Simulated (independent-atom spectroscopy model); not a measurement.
**X-ray reflectivity of Hf / NbN / ZrN / Ga₂O₃ / MgO**

Simulated: specular X-ray reflectivity by Parratt recursion with Névot-Croce roughness and Henke factors; no beam divergence or background; θ is the grazing angle of incidence, not 2θ. Photon energy 8047.8 eV; layers from the top.

| layer | density (g/cm³) | thickness (nm) | roughness of its top (nm) |
| --- | --- | --- | --- |
| Hf | 12.59 | 2.83 | 0.93 |
| NbN | 7.96 | 5.46 | 0.83 |
| ZrN | 7.06 | 4.97 | 0.24 |
| Ga₂O₃ | 5.06 | 38.7 | 0.61 |
| MgO | 3.58 | substrate | 0.8 |

| θ (°) | log₁₀ R |
| --- | --- |
| 0.07 | -0.01 |
| 0.09 | -0.02 |
| 0.11 | -0.02 |
| 0.13 | -0.02 |
| 0.15 | -0.03 |
| 0.17 | -0.03 |
| 0.19 | -0.04 |
| 0.21 | -0.04 |
| 0.23 | -0.05 |
| 0.25 | -0.05 |
| 0.27 | -0.06 |
| 0.29 | -0.07 |
| 0.31 | -0.09 |
| 0.33 | -0.13 |
| 0.35 | -0.17 |
| 0.37 | -0.24 |
| 0.39 | -0.30 |
| 0.41 | -0.46 |
| 0.43 | -0.58 |
| 0.45 | -0.74 |
| 0.47 | -1.02 |
| 0.49 | -1.14 |
| 0.51 | -1.25 |
| 0.53 | -1.43 |
| 0.55 | -1.42 |
| 0.57 | -1.40 |
| 0.59 | -1.51 |
| 0.61 | -1.60 |
| 0.63 | -1.60 |
| 0.65 | -1.69 |
| 0.67 | -1.89 |
| 0.69 | -2.01 |
| 0.71 | -2.04 |
| 0.73 | -2.18 |
| 0.75 | -2.37 |
| 0.77 | -2.34 |
| 0.79 | -2.28 |
| 0.81 | -2.34 |
| 0.83 | -2.39 |
| 0.85 | -2.33 |

The reflectivity stays below one half from 0.39° on. Away from its ends the grid shows 3 minima deeper than 0.02 in log₁₀ R, and log₁₀ R is -2.3 at 0.85°.
